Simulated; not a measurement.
**Formation energy of LaCl**

```xyz
4
Lattice="2.0363 1.1756 9.5389 -2.0363 1.1756 9.5389 0.0000 -2.3513 9.5389" Properties=species:S:1:pos:R:3 pbc="T T T"
La    0.0000    0.0000    6.2564
La    0.0000    0.0000   22.3603
Cl    0.0000    0.0000   11.0786
Cl    0.0000    0.0000   17.5381
```

The cell comes from a relaxation on PAW files under the same functional, begun from a database entry that needn't be the ground state.

Level of theory: DFT with r²SCAN, scalar-relativistic, in the program; a Γ-centred 7×7×7 k mesh, Fermi–Dirac smearing of 0.02 eV, no spin polarisation. LAPW: all electrons, basis error target 0.5 meV/atom; PAW: frozen-core files, cutoff 500 eV; crystal datasets: all electrons, by PAW datasets that the program makes for each cell.

The elements are taken as Cl Cl2 gas, La dhcp, each relaxed on PAW files under the same functional and computed by the same method as the compound; zero-point and thermal terms are left out.

Spin–orbit coupling is left out, which matters for the heavy atoms. The PAW files were made under PBE.

**Question.** What is the formation energy by LAPW, and how far do the other methods lie from it?

**Answer.** -1.673 eV/atom; PAW -2.0 meV/atom; crystal datasets -0.2 meV/atom. The compound is bound against these elements; other compounds of the system weren't compared.

**Question.** Give the LAPW value for one formula unit in kJ/mol.

**Answer.** -1.673 eV/atom × 2 atoms × 96.485 kJ/(mol·eV) = -322.8 kJ/mol, at zero temperature and without zero-point motion.

Cost: 3 timed runs behind this (inputs of 4 atoms) needed 36 s to 2.4 min of wall time each, on one thread of Arm Neoverse V2. Launch command: `dft run input.yaml --threads 1 --pin off --max-ram 3072MiB --backend cpu --events-out ev --progress --plain --runs-dir out`. The hosts were shared, so the times are rough. The program was a development build.
